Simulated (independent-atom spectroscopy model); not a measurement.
X-ray reflectivity of ZrN / SnO₂ / GaAs / SiC

Simulated: specular X-ray reflectivity by Parratt recursion with Névot-Croce roughness and Henke factors; no beam divergence or background; θ is the grazing angle of incidence, not 2θ. Photon energy 10000 eV; layers from the top.

```
layer  density (g/cm³)  thickness (nm)  roughness of its top (nm)
  ZrN             6.35            17.6                       0.98
 SnO₂             6.33            7.52                       0.82
 GaAs             5.23            2.45                       0.66
  SiC             3.21       substrate                       0.81
```

```
θ (°)  log₁₀ R
 0.08    -0.01
 0.11    -0.01
 0.14    -0.02
 0.17    -0.02
  0.2    -0.03
 0.23    -0.05
 0.26    -0.09
 0.29    -0.43
 0.32    -1.15
 0.35    -1.11
 0.38    -1.79
 0.41    -1.83
 0.44    -1.80
 0.47    -2.22
  0.5    -2.58
 0.53    -2.42
 0.56    -2.49
 0.59    -2.84
 0.62    -3.14
 0.65    -3.12
 0.68    -3.14
 0.71    -3.29
 0.74    -3.53
 0.77    -3.77
  0.8    -3.83
 0.83    -3.80
 0.86    -3.92
 0.89    -4.28
 0.92    -4.54
 0.95    -4.29
 0.98    -4.27
 1.01    -4.64
 1.04    -5.56
 1.07    -4.92
  1.1    -4.65
 1.13    -4.83
 1.16    -5.66
 1.19    -5.97
 1.22    -5.19
 1.25    -5.18
```

The reflectivity stays below one half from 0.29° on. Away from its ends the grid shows 7 minima deeper than 0.02 in log₁₀ R, and log₁₀ R is -5.2 at 1.25°.
